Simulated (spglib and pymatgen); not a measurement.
# Ba(CuS)2 in I4/mmm

```cif
data_Ba2Cu4S4
_chemical_formula_sum 'Ba2 Cu4 S4'
_space_group_name_H-M_alt 'I4/mmm'
_space_group_IT_number 139
_space_group_name_Hall '-I 4 2'
_cell_length_a 3.90193
_cell_length_b 3.90193
_cell_length_c 12.65010
_cell_angle_alpha 90.000
_cell_angle_beta 90.000
_cell_angle_gamma 90.000
loop_
_atom_site_label
_atom_site_type_symbol
_atom_site_symmetry_multiplicity
_atom_site_Wyckoff_symbol
_atom_site_fract_x
_atom_site_fract_y
_atom_site_fract_z
_atom_site_occupancy
Ba1 Ba 2 a 0.00000 0.00000 0.00000 1
Cu1 Cu 4 d 0.00000 0.50000 0.25000 1
S1 S 4 e 0.00000 0.00000 0.35899 1
```

What layers does a cut along (001) meet, and what is the surface unit cell?

Surface mesh 3.902 Å × 3.902 Å, angle 90.0°, area 15.23 Å². The stacking repeats (up to a lateral shift) every 6.325 Å. Layers (atoms within 0.1 Å grouped), per mesh:

| layer | height (Å) | atoms | gap to next (Å) |
|---|---|---|---|
| 1 | 0.00 | Ba | 1.78 |
| 2 | 1.78 | S | 1.38 |
| 3 | 3.16 | Cu2 | 1.38 |
| 4 | 4.54 | S | 1.78 |

Structure: Materials Project mp-4255, relaxed with DFT. Analysis: spglib and pymatgen, 0.01 Å.
